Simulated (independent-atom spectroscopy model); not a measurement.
X-ray reflectivity of Al / Si

Simulated: specular X-ray reflectivity by Parratt recursion with Névot-Croce roughness and Henke factors; no beam divergence or background; θ is the grazing angle of incidence, not 2θ. Photon energy 8047.8 eV; layers from the top.

```
layer  density (g/cm³)  thickness (nm)  roughness of its top (nm)
   Al             2.61            27.1                       0.53
   Si             2.33       substrate                       0.12
```

| θ (°) | log₁₀ R |
| --- | --- |
| 0.09 | -0.01 |
| 0.13 | -0.01 |
| 0.17 | -0.02 |
| 0.21 | -0.04 |
| 0.25 | -0.59 |
| 0.29 | -1.30 |
| 0.33 | -1.49 |
| 0.37 | -1.85 |
| 0.41 | -2.14 |
| 0.45 | -2.22 |
| 0.49 | -2.41 |
| 0.53 | -2.68 |
| 0.57 | -2.78 |
| 0.61 | -2.83 |
| 0.65 | -3.02 |
| 0.69 | -3.24 |
| 0.73 | -3.27 |
| 0.77 | -3.31 |
| 0.81 | -3.50 |
| 0.85 | -3.68 |
| 0.89 | -3.68 |
| 0.93 | -3.72 |
| 0.97 | -3.91 |
| 1.01 | -4.07 |
| 1.05 | -4.04 |
| 1.09 | -4.08 |
| 1.13 | -4.27 |
| 1.17 | -4.42 |
| 1.21 | -4.38 |
| 1.25 | -4.40 |
| 1.29 | -4.60 |
| 1.33 | -4.76 |
| 1.37 | -4.70 |
| 1.41 | -4.71 |
| 1.45 | -4.92 |
| 1.49 | -5.09 |
| 1.53 | -5.00 |
| 1.57 | -5.00 |
| 1.61 | -5.22 |
| 1.65 | -5.41 |
| 1.69 | -5.30 |
| 1.73 | -5.29 |
| 1.77 | -5.51 |
| 1.81 | -5.74 |
| 1.85 | -5.60 |
| 1.89 | -5.56 |
| 1.93 | -5.80 |
| 1.97 | -6.07 |
| 2.01 | -5.90 |
| 2.05 | -5.83 |

The reflectivity stays below one half from 0.25° on. Away from its ends the grid shows 7 minima deeper than 0.02 in log₁₀ R, and log₁₀ R is -5.8 at 2.05°.
